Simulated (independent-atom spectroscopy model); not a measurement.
Simulated: refractive index n = 1 − δ + i β from Henke atomic scattering factors, independent atoms; the tables cover 30 eV to 30 keV.

The intended calculation: BaIn₂Sb₄, density 5.96 g/cm³, photon energy 17479.3 eV.

Q: This was typed. What does the program do?

```yaml
formula: Ba4In2Sb
density: 5.96   # g/cm3
photon_energy: 17479.3   # eV
```

A: It runs and returns δ = 3.329e-06, β = 1.226e-07. The atom counts were typed in reverse order, Ba₄In₂Sb for BaIn₂Sb₄. The sound input gives δ = 3.357e-06 and β = 1.034e-07.
